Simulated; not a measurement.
Ga2Pt, a known structure type with other elements, at an estimated volume

```xyz
3
Lattice="4.2405 0.0000 0.0000 0.0000 4.2405 0.0000 0.0000 0.0000 2.6355" Properties=species:S:1:pos:R:3 pbc="T T T"
Ga    0.0000    2.1203    1.3178
Ga    2.1203    0.0000    1.3178
Pt    0.0000    0.0000    0.0000
```

Level: r2SCAN, no spin polarisation; 500 eV; 8×8×13 Γ-centred mesh; fermi-dirac occupations (width 0.1 eV); the program, fixed geometry.

Problem. Metal or insulator?

Solution. It is a metal, with about 1.3 states/eV a cell as the mean within 0.25 eV of the Fermi level, mostly Ga p (53 %), Pt d (26 %) and Ga s (16 %).

Problem. Is the cell too large or too small?

Solution. The pressure is 24.3 GPa (compression positive), so with the atoms held at these fractions the cell would first expand. The principal stresses 20.0, 20.0, 32.8 GPa differ, so its shape would change too.

Problem. What do density and ELF say about some of the short contacts?

Solution. Ga–Pt at 2.50 Å: least valence density 0.45 e/Å³ and ELF 0.35 there. Ga–Ga at 2.64 Å: least valence density 0.30 e/Å³ and ELF 0.46 there. Pt–Pt at 2.64 Å: least valence density 0.48 e/Å³ and ELF 0.30 there. Both are smooth PAW fields, read partly inside the augmentation spheres.

Problem. How is the charge shared?

Solution. Bader charges in e: Ga +0.58, Pt -1.15. In the mean Ga gives up most and Pt takes most.

Origin: a known structure type with other elements, at an estimated volume, so it need not be a known compound. Caveats: atoms or cell far from equilibrium.

Timing: the run behind this (3 atoms in its input) took 48 s (wall time) on one thread (processor not recorded). The program was a development build.
